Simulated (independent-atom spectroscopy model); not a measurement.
**X-ray reflectivity of LiF / Si**

Model calculation of the specular X-ray reflectivity by Parratt recursion with Névot-Croce roughness and Henke factors; no beam divergence or background; θ is the grazing angle of incidence, not 2θ. Photon energy 8047.8 eV; layers from the top.

| layer | density (g/cm³) | thickness (nm) | roughness of its top (nm) |
| --- | --- | --- | --- |
| LiF | 2.43 | 11.5 | 0.54 |
| Si | 2.33 | substrate | 0.71 |

(θ (°), log₁₀ R): (0.100, 0.00), (0.150, 0.00), (0.200, -0.02), (0.250, -0.93), (0.300, -1.54), (0.350, -1.88), (0.400, -2.13), (0.450, -2.35), (0.500, -2.58), (0.550, -2.81), (0.600, -3.02), (0.650, -3.19), (0.700, -3.32), (0.750, -3.43), (0.800, -3.55), (0.850, -3.68), (0.900, -3.83), (0.950, -3.98), (1.000, -4.11), (1.050, -4.22), (1.100, -4.30), (1.150, -4.38), (1.200, -4.48), (1.250, -4.60), (1.300, -4.72), (1.350, -4.84), (1.400, -4.95), (1.450, -5.03), (1.500, -5.11), (1.550, -5.19), (1.600, -5.28), (1.650, -5.39), (1.700, -5.51), (1.750, -5.62), (1.800, -5.71), (1.850, -5.79), (1.900, -5.87), (1.950, -5.95), (2.000, -6.05), (2.050, -6.16)

The reflectivity stays below one half from 0.25° on. Away from its ends the grid shows no minima deeper than 0.02 in log₁₀ R, and log₁₀ R is -6.2 at 2.05°.
